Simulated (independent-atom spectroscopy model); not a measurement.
Calculated: specular X-ray reflectivity by Parratt recursion with Névot-Croce roughness and Henke factors; no beam divergence or background; θ is the grazing angle of incidence, not 2θ. Photon energy 8047.8 eV (λ = 1.5406 Å).

Q: A film of SiO₂ lies on MgO (density 3.58 g/cm³, roughness 0.3 nm). What thickness, density and surface roughness give this curve?

(θ (°), log₁₀ R): (0.070, 0.00), (0.090, -0.01), (0.110, -0.01), (0.130, -0.01), (0.150, -0.01), (0.170, -0.01), (0.190, -0.02), (0.210, -0.04), (0.230, -0.50), (0.250, -0.08), (0.270, -0.26), (0.290, -0.74), (0.310, -0.94), (0.330, -1.70), (0.350, -2.58), (0.370, -1.63), (0.390, -1.60), (0.410, -2.02), (0.430, -3.65), (0.450, -2.46), (0.470, -2.09), (0.490, -2.18), (0.510, -2.70), (0.530, -4.24), (0.550, -2.78), (0.570, -2.49), (0.590, -2.60), (0.610, -3.13), (0.630, -4.62), (0.650, -3.16), (0.670, -2.85), (0.690, -2.93), (0.710, -3.41), (0.730, -5.25), (0.750, -3.55), (0.770, -3.18), (0.790, -3.21), (0.810, -3.60), (0.830, -5.17), (0.850, -3.98)

A: The curve was made with thickness 41.1 nm, density 2.17 g/cm³ and roughness 0.75 nm. In a fit the fringe spacing fixes the thickness, the fringe contrast the density (the film is lighter than the substrate, whose critical angle can dominate), and the decay at high angle the roughness. Three successive clear minima on this grid, from 0.63° to 0.83°, give λ/(2Δsin θ) ≈ 44 nm without a refraction correction.
